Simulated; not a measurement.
## Energy ranking of TaBiO₄ structures

Method: DFT PBE, scalar-relativistic, plane waves, PAW. Settings: cutoff 420 eV, Γ-centred meshes spaced at most about 0.3 Å⁻¹, and about 0.25 Å⁻¹ or finer for metals (2π included), Gaussian smearing. No spin polarisation.

Energies over the elements count from the elements' standard structures at the same level (O₂ as a molecule), with no fitted energy shifts.

These are static total energies at zero pressure. Larger cells and other orderings weren't all tried, so the list isn't exhaustive. Weakly bound directions are ill-defined at this level, which has no dispersion term (P6mm), and this can change margins and order among such cells. Spin–orbit coupling, which can matter for Bi and Ta, is left out. Kohn–Sham gaps at this level usually fall short of measured ones. The missing spin–orbit coupling can work the other way here.

Invented guesses and database cells were relaxed alike, and ends that match in structure were merged. ΔE counts from the first row. Coordination counts O atoms around Bi and Ta (those within 1.25 times the shortest such distance or 1.15 times the sum of covalent radii; a plus sign parts nearer from farther groups; the shortest distance is added where it is long for a bond). The ends were matched against large subsets of the Crystallography Open Database and the Materials Project, so a missing match doesn't prove that a structure is unreported.

| # | reached from | type and space group | atoms | Å³/atom | coordination | ΔE (meV/atom) | gap on mesh (eV) | in databases |
| --- | --- | --- | --- | --- | --- | --- | --- | --- |
| 1 | a Materials Project cell | Pnna (No. 52) | 24 | 14.3 | Ta 6, Bi 4 | 0 | 3.05 | Materials Project, matches COD |
| 2 | a measured cell (COD) | Cmcm (No. 63) | 12 | 14.6 | Ta 6, Bi 2+4 | 7 | 2.30 | COD |
| 3 | random cell | Cmm2 (No. 35) | 6 | 20.3 | Ta 4, Bi 2 | 1211 | 0.04 | no match |
| 4 | random cell | P6mm (No. 183) | 6 | 22.2 | Ta 1+6, Bi 1 | 1263 | 0.00 | no match |
| 5 | random cell | F-43m (No. 216) | 6 | 20.0 | Ta 12 from 3.2 Å, Bi 4 | 3365 | 0.05 | no match |

The lowest: Space group Pnna (No. 52), orthorhombic, a = 5.737 Å, b = 11.908 Å, c = 5.040 Å. Ta is surrounded by 4 O at 1.90–2.00 Å and 2 O at 2.13 Å; Bi has 2 O at 2.16 Å, 2 O at 2.33 Å and 2 O at 2.79 Å; O on its first site is surrounded by 1 Ta at 2.00 Å, 1 Bi at 2.16 Å and 1 Bi at 2.33 Å; O on its second site has 1 Ta at 1.90 Å, 1 Ta at 2.13 Å, 8 O at 2.70–2.93 Å and 1 Bi at 2.79 Å. Its energy over the elements is −2.221 eV/atom. It is a structure that the Crystallography Open Database (COD) lists. Another listed form, in Cmcm, lies only 7 meV/atom higher, within the functional's error.

```
Ta Bi O
1.0
     5.73725    0.00000    0.00000
     0.00000   11.90817    0.00000
     0.00000    0.00000    5.03961
Ta Bi O
4 4 16
Direct
  0.86596 0.25000 0.75000
  0.63404 0.75000 0.75000
  0.13404 0.75000 0.25000
  0.36596 0.25000 0.25000
  0.75000 0.50000 0.21768
  0.75000 0.00000 0.28232
  0.25000 0.50000 0.78232
  0.25000 0.00000 0.71768
  0.08321 0.59784 0.09028
  0.41679 0.40216 0.09028
  0.08321 0.90216 0.40972
  0.41679 0.09784 0.40972
  0.91678 0.40216 0.90972
  0.58322 0.59784 0.90972
  0.91678 0.09784 0.59028
  0.58322 0.90216 0.59028
  0.14833 0.30312 0.50597
  0.35167 0.69688 0.50597
  0.14833 0.19688 0.99403
  0.35167 0.80312 0.99403
  0.85167 0.69688 0.49403
  0.64833 0.30312 0.49403
  0.85167 0.80312 0.00597
  0.64833 0.19688 0.00597
```

The second: Space group Cmcm (No. 63), orthorhombic, a = 3.941 Å, b = 15.598 Å, c = 5.697 Å. Around Ta lie 4 O at 1.93–1.98 Å, 2 O at 2.10 Å and 1 Bi at 3.43 Å; around Bi lie 2 O at 2.27 Å, 4 O at 2.48 Å, 2 O at 3.27 Å and 1 Ta at 3.43 Å; around O on a site of symmetry 2/m lie 2 Ta at 1.93 Å; O on a site of symmetry m2m has 2 Ta at 1.98 Å; 1 more site not described. Counting O atoms around Bi and Ta, the first has Ta 6, Bi 4 and the second has Ta 6, Bi 2+4. Cells relaxed within their symmetry can be saddle points.

```cif
data_structure
_symmetry_space_group_name_H-M 'Cmcm'
_symmetry_Int_Tables_number 63
_cell_length_a 3.9411
_cell_length_b 15.5978
_cell_length_c 5.6974
_cell_angle_alpha 90.000
_cell_angle_beta 90.000
_cell_angle_gamma 90.000
_cell_volume 350.23
loop_
_atom_site_label
_atom_site_type_symbol
_atom_site_symmetry_multiplicity
_atom_site_Wyckoff_symbol
_atom_site_fract_x
_atom_site_fract_y
_atom_site_fract_z
_atom_site_occupancy
Ta1 Ta 4 c 0.50000 0.58335 0.25000 1
Bi1 Bi 4 c 0.50000 0.80302 0.25000 1
O1 O 4 a 0.00000 0.00000 0.00000 1
O2 O 4 c 0.00000 0.59374 0.25000 1
O3 O 8 f 0.50000 0.68633 0.48713 1
```

Some candidate types were left out of the draw beforehand, so a known form may be missing.
